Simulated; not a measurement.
ZrO$_{2}$:
```yaml
crystal:
  lattice:
    - [5.09862, 0.00000, 0.00000]
    - [0.00000, 10.09025, 0.00000]
    - [0.00000, 0.00000, 5.26996]
  atoms:
    - { symbol: Zr, position: [0.75293, 0.38445, 0.96584] }
    - { symbol: Zr, position: [0.24707, 0.61555, 0.03416] }
    - { symbol: Zr, position: [0.74707, 0.61555, 0.46584] }
    - { symbol: Zr, position: [0.25293, 0.38445, 0.53416] }
    - { symbol: Zr, position: [0.25293, 0.11555, 0.03416] }
    - { symbol: Zr, position: [0.74707, 0.88445, 0.96584] }
    - { symbol: Zr, position: [0.24707, 0.88445, 0.53416] }
    - { symbol: Zr, position: [0.75293, 0.11555, 0.46584] }
    - { symbol: O, position: [0.62801, 0.28967, 0.62564] }
    - { symbol: O, position: [0.37199, 0.71033, 0.37436] }
    - { symbol: O, position: [0.87199, 0.71033, 0.12564] }
    - { symbol: O, position: [0.12801, 0.28967, 0.87436] }
    - { symbol: O, position: [0.12801, 0.21033, 0.37436] }
    - { symbol: O, position: [0.87199, 0.78967, 0.62564] }
    - { symbol: O, position: [0.37199, 0.78967, 0.87436] }
    - { symbol: O, position: [0.62801, 0.21033, 0.12564] }
    - { symbol: O, position: [0.99790, 0.47780, 0.26122] }
    - { symbol: O, position: [0.00210, 0.52220, 0.73878] }
    - { symbol: O, position: [0.50210, 0.52220, 0.76122] }
    - { symbol: O, position: [0.49790, 0.47780, 0.23878] }
    - { symbol: O, position: [0.49790, 0.02220, 0.73878] }
    - { symbol: O, position: [0.50210, 0.97780, 0.26122] }
    - { symbol: O, position: [0.00210, 0.97780, 0.23878] }
    - { symbol: O, position: [0.99790, 0.02220, 0.76122] }
```

This is the r²SCAN-relaxed structure. Cartesian axes are those of the cell as given.

### Question
All from plane-wave PAW r²SCAN, unless another level is named. Give the hole effective mass.

### Answer
1.1, 3.1, 3.4 mₑ (principal values).

### Question
Predict the formation energy from the elements (no fitted shifts).

### Answer
-3.70 eV/atom.

### Question
Predict the smallest direct gap on the standard path.

### Answer
4.42 eV.

### Question
Next, the conduction-band minimum?

### Answer
off the standard path, at k = (0.385, 0.000, -0.135) in fractions of the reciprocal vectors.

Space group Pbca. The workflow started from a Materials Project entry (that database holds measured and hypothetical structures alike); the Crystallography Open Database copy checked does not list it. It is not the phase usual at ambient conditions (space group No. 14). The r²SCAN relaxation kept the symmetry of its start; whether a distortion lowers the energy is not shown. No spin polarisation was allowed. The references are the lowest solids computed at this level, not always the standard phases (solids in place of the gases). Scalar-relativistic: spin–orbit coupling is off unless named, which matters more the heavier the elements.

Potentials: the earlier of the program's two PAW sets. The files were generated under PBE; for other functionals the program regenerates the frozen cores, and for LDA and PBEsol the local potential too.
